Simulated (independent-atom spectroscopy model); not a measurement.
# Electron backscattering and penetration of GdP₂Ru₂

Material: GdP₂Ru₂, density 8.874 g/cm³ (from a DFT-relaxed cell). Monte Carlo simulation with 6000 electron tracks, free-atom Dirac elastic cross sections and the Joy-Luo stopping power; no straggling, secondaries or channelling.

Beam tilt 45° from the normal.

```csv
beam (keV),backscatter coefficient,mean exit energy / beam energy,depth holding 99 % of tracks (nm),median deposition depth (nm),radius holding 90 % of exits (nm)
5,0.46,0.74,120,30,66
10,0.45,0.76,330,92,180
15,0.48,0.76,630,170,360
```

Run: 1.0 s of CPU time on 1 thread of Intel(R) Xeon(R) Processor @ 2.60GHz (shared host), peak memory 0.87 GiB.
